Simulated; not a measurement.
Co3Mo:
```xyz
8
Lattice="5.0391 0.0000 0.0000 -2.5196 4.3640 0.0000 0.0000 0.0000 4.0301" Properties=species:S:1:pos:R:3 pbc="T T T"
Co     2.5196     2.9516     1.0075
Co     0.0000     1.4124     3.0226
Co    -1.2964     3.6578     3.0226
Co     3.8160     0.7062     1.0075
Co     1.2232     0.7062     1.0075
Co     1.2964     3.6578     3.0226
Mo     0.0000     2.9093     1.0075
Mo     2.5196     1.4547     3.0226
```
The run started spin-polarised and ended ferrimagnetic, with the Mo moments antiparallel to those of Co.

Relaxed with PBEsol.

### Question
Which orbitals make up the states near the Fermi level in PBEsol in a plane-wave PAW code?

### Answer
Within 0.5 eV of the Fermi level: Co 3d 83 %, Mo 4d 12 %. Projections are on Löwdin-orthogonalised atomic valence shells; empty p or d shells of many metals are not among them.

### Question
Tabulate the density of states.

### Answer
States/eV per cell of 8 atoms, in 0.25 eV bins, energy from the Fermi level.

```
E (eV)  total  Co 3d  Mo 4d  Co 4s
------  -----  -----  -----  -----
-7.85    0.53   0.00   0.01   0.34
-7.60    0.62   0.01   0.01   0.40
-7.35    0.72   0.01   0.02   0.46
-7.10    0.87   0.02   0.04   0.56
-6.85    1.05   0.04   0.06   0.69
-6.60    1.07   0.05   0.09   0.68
-6.35    1.19   0.08   0.14   0.70
-6.10    1.56   0.14   0.22   0.84
-5.85    1.99   0.28   0.38   0.96
-5.60    5.11   1.52   1.55   1.51
-5.35    5.36   1.86   1.83   1.27
-5.10    6.96   2.65   2.49   1.44
-4.85    7.41   3.17   2.70   1.24
-4.60    6.99   3.31   2.62   0.87
-4.35    7.88   4.54   2.40   0.63
-4.10    9.27   6.14   2.11   0.41
-3.85   10.53   6.75   2.61   0.40
-3.60   10.45   7.64   1.92   0.35
-3.35   11.34   8.17   2.36   0.33
-3.10   13.32   9.76   2.53   0.39
-2.85   11.63   8.63   2.03   0.38
-2.60    8.29   6.71   0.99   0.22
-2.35   11.35   9.30   1.39   0.26
-2.10   17.01  14.33   1.79   0.40
-1.85   17.36  14.77   1.67   0.42
-1.60   19.60  16.52   2.02   0.44
-1.35   18.58  15.68   1.81   0.42
-1.10   16.02  13.24   1.75   0.38
-0.85   14.77  12.68   1.20   0.32
-0.60   10.72   9.51   0.58   0.22
-0.35    6.69   5.88   0.36   0.16
-0.10    7.64   7.01   0.34   0.10
0.15     5.87   4.68   0.89   0.11
0.40     8.94   6.41   1.97   0.33
0.65    10.48   6.29   3.52   0.41
0.90    10.79   6.10   4.04   0.39
1.15    10.85   5.74   4.46   0.39
1.40     8.95   4.32   3.92   0.44
1.65     7.34   3.05   3.55   0.37
1.90     6.97   2.70   3.40   0.43
2.15     6.10   2.10   2.93   0.61
2.40     3.22   0.95   1.33   0.47
2.65     2.23   0.53   0.76   0.42
2.90     1.80   0.39   0.55   0.35
3.15     1.45   0.28   0.40   0.30
3.40     1.84   0.32   0.46   0.40
3.65     1.70   0.28   0.39   0.38
3.90     2.08   0.34   0.46   0.43
4.15     2.26   0.34   0.45   0.46
4.40     2.20   0.30   0.39   0.46
4.65     2.15   0.27   0.35   0.48
```

Space group P6_3/mmc. The first step of the workflow began from a Materials Project structure, measured or hypothetical; the Crystallography Open Database files this formula in space group No. 194, but the cells were not matched. Its standing as an ambient phase is unchecked. The cell was relaxed with PBEsol under the symmetry of its start, as lowered by the spin order; whether a distortion lowers the energy is not shown. Magnetic state: ferrimagnetic, the only order run, not a proven ground state. Scalar-relativistic: spin–orbit coupling is off unless named, which matters more the heavier the elements.

Potentials: the later of the program's two PAW sets.
